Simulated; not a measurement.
ZnO:
Space group P6₃/mmc (No. 194); a = 3.2028 Å, b = 3.2028 Å, c = 5.8471 Å, α = 90.00°, β = 90.00°, γ = 120.00°

| atom | site | symmetry | x | y | z |
|---|---|---|---|---|---|
| Zn | 2b | -6m2 | 0.0000 | 0.0000 | 0.2500 |
| O | 2c | -6m2 | 0.3333 | 0.6667 | 0.2500 |

Relaxed at zero pressure with DFT-LDA with PAW potentials.

**Question.** The volume is lowered by 9 % and shape and atoms relax at that volume. What pressure results, and how do the axes share the change?

**Answer.** 4.8 GPa; a -0.6 %, b -0.6 %, c -7.9 %; the energy rises by 15 meV/atom.

**Question.** The gap sampled on the k-mesh is 0.70 eV before. And after?

**Answer.** 0.78 eV.

**Question.** Give the new structure.

**Answer.** 
Space group P6₃/mmc (No. 194); a = b = 3.1838 Å, c = 5.3844 Å, α = β = 90.00°, γ = 120.00°

```tsv
atom	site	symmetry	x	y	z
Zn	2b	-6m2	0.0000	0.0000	0.2500
O	2c	-6m2	0.3333	0.6667	0.2500
```

The phase is kept; no other phase was compared at this pressure.

Space group P6_3/mmc. The first step of the workflow began from a Materials Project structure, measured or hypothetical; the Crystallography Open Database copy checked does not list it. It is not the phase usual at ambient conditions (space group No. 186). The cell was relaxed with LDA under the symmetry of its start; phonons show weakly imaginary modes. A crystal of weakly bound layers computed without a dispersion correction: the cell and the soft elastic constants depend strongly on that.

Potentials: the later of the program's two PAW sets.
